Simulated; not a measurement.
What the choice of functional does to a device estimate

A short materials screen. Gaps differ from one level of theory to the next, and quantities that depend exponentially on the gap inherit the difference many times over.

MgO is included as a familiar case. T = 500 K, k_BT = 0.04309 eV. HSE06 is the comparison here, not the truth.

Data:

Where the numbers come from: the PBE gap: PBE, on the PBE cell; the HSE06 gap: HSE06, on the PBE cell.

The figures follow from the printed values by these rules: opening = HSE06 − PBE; ratio = HSE06/PBE; n_i ∝ exp(−E_g/2k_BT), so decades = opening/(2k_BT ln 10); edge shift = 1239.8 nm × (1/first gap − 1/last gap).

```tsv
crystal	PBE gap (eV)	HSE06 gap (eV)	opening (eV)	ratio	change in n_i (decades)	edge shift (nm)
6H-CdS	1.06	2.07	1.010	1.95	5.1	571
LaAlO3 (R-3c)	4.02	5.52	1.500	1.37	7.6	83.8
MgO (rock salt), reference	4.46	6.17	1.710	1.38	8.6	77.0
4H-BeO	7.42	9.28	1.860	1.25	9.4	33.5
```

Model phases, started by placing the elements on a structure type or from a typed cell, with no claim that they are known: 6H-CdS; 4H-BeO. Runs started from generated or typed cells of the structure named: MgO. Spin–orbit coupling is left out unless named; it moves the gap of 6H-CdS, LaAlO3 by under 0.05 eV.

Worked example:

For 6H-CdS, step by step:

1. gap opening: 2.07 − 1.06 = 1.010 eV
2. ratio: 2.07/1.06 = 1.95
3. change in n_i: 1.010/(2 × 0.04309 × 2.3026) = 5.1 decades
4. edge shift: 1239.8/1.06 − 1239.8/2.07 = 571 nm

For MgO, step by step:

- gap opening: 6.17 − 4.46 = 1.710 eV
- ratio: 6.17/4.46 = 1.38
- change in n_i: 1.710/(2 × 0.04309 × 2.3026) = 8.6 decades
- edge shift: 1239.8/4.46 − 1239.8/6.17 = 77.0 nm

Result:

By gap opening (highest first): 4H-BeO (1.860 ± 0.099), MgO (1.710 ± 0.099), LaAlO3 (1.500 ± 0.099), 6H-CdS (1.010 ± 0.099). The ± follows from allowances picked for this note (PBE gap 0.07 eV, HSE06 gap 0.07 eV), carried to first order and added in quadrature; ≈ joins neighbours closer than their two ± added in quadrature.

Caveats:

All gaps of a row belong to one cell; the dearer levels use coarser meshes. Where several phases of a formula are at hand, those over 0.1 eV/atom above the lowest were not drawn (by r²SCAN where it compared them, else by the largest value; a layered or molecular lowest phase counts only with a dispersion term); other phases could lie lower still. Crystals of Pb, Bi, Tl or Hg, those whose gap spin–orbit coupling moves by over 0.3 eV, and those of Te, I or Sb with no such test at hand were not drawn. Rows were sampled with a lean to familiar crystals, related or not, whatever their agreement with measurement; tables with many equal figures were not kept. Limits of the draw: first gap over 0.2 eV; no magnets, V to Ni, Ru, Rh, Os or Ir; no unfamiliar magnets, and cubic perovskites only if shown or known to be stable. As a rule kept out of such tables: 4f compounds, open-shell compounds run without a Hubbard term, cells found unstable in the tests at hand, cells close to a higher symmetry, and runs set to a pressure or over 12 % in volume from the crystal's fullest run.
